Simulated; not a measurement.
SiO$_{2}$:
```cif
data_O4Si2
_chemical_formula_sum 'Si2 O4'
_space_group_name_H-M_alt 'P42/mnm'
_space_group_IT_number 136
_space_group_name_Hall '-P 4n 2n'
_cell_length_a 4.19474
_cell_length_b 4.19474
_cell_length_c 2.67841
_cell_angle_alpha 90.000
_cell_angle_beta 90.000
_cell_angle_gamma 90.000
loop_
_atom_site_label
_atom_site_type_symbol
_atom_site_symmetry_multiplicity
_atom_site_Wyckoff_symbol
_atom_site_fract_x
_atom_site_fract_y
_atom_site_fract_z
_atom_site_occupancy
Si1 Si 2 a 0.00000 0.00000 0.00000 1
O1 O 4 f 0.30606 0.30606 0.00000 1
```

Relaxed at zero pressure with PBEsol (plane waves, PAW).

Problem. The volume is raised by 9 % and shape and atoms relax at that volume. What pressure results, and how do the axes share the change?

Solution. -18.7 GPa; a 3.9 %, b 3.9 %, c 1.0 %; the energy rises by 46 meV/atom.

Problem. The gap sampled on the k-mesh is 5.35 eV before. And after?

Solution. 4.23 eV.

Problem. Give the new structure.

Solution. 
Space group P4₂/mnm (No. 136); a = 4.357 Å, b = 4.357 Å, c = 2.706 Å, α = 90.00°, β = 90.00°, γ = 90.00°

```json
[
 {"atom": "Si", "site": "2a", "symmetry": "m.mm", "x": "0.0000", "y": "0.0000", "z": "0.0000"},
 {"atom": "O", "site": "4f", "symmetry": "m.2m", "x": "0.3111", "y": "0.3111", "z": "0.0000"}
]
```

The phase is kept; no other phase was compared at this pressure.

Space group P4_2/mnm (rutile). This is a known high-pressure phase of the composition, computed here at zero pressure and temperature. The cell was relaxed with PBEsol under the symmetry of its start; whether a distortion lowers the energy is not shown.

Potentials: the later of the program's two PAW sets.
